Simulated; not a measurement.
RuN:
```
CELL_PARAMETERS angstrom
      0.00000     2.24956     2.24956
      2.24956     0.00000     2.24956
      2.24956     2.24956     0.00000
ATOMIC_POSITIONS crystal
  Ru 0.00000 0.00000 0.00000
  N  0.25000 0.25000 0.25000
```

This is the PBEsol-relaxed structure.

### Question
All from plane-wave PAW PBEsol, unless another level is named. Estimate the density of states at the Fermi level.

### Answer
0.60 states/eV per atom (mean over ±0.08 eV).

### Question
What about the formation energy from the elements (no fitted shifts)?

### Answer
0.17 eV/atom.

### Question
And the gap with spin–orbit coupling?

### Answer
none (metallic).

Space group F-43m (zinc blende). The first step of the workflow began from a Materials Project structure, measured or hypothetical; the Crystallography Open Database copy checked does not list it. Its standing as an ambient phase is unchecked. Symmetry was held in the PBEsol relaxation; whether a distortion lowers the energy is not shown. The run is not spin-polarised. Its formation energy is positive at this level, so the cell may be metastable or incomplete. With an odd number of electrons in the cell and no spin polarisation, the count alone makes it a metal. The references are the lowest solids computed at this level, not always the standard phases (solids in place of the gases). Scalar-relativistic: spin–orbit coupling is off unless named, which matters more the heavier the elements.

Potentials: the later of the program's two PAW sets.
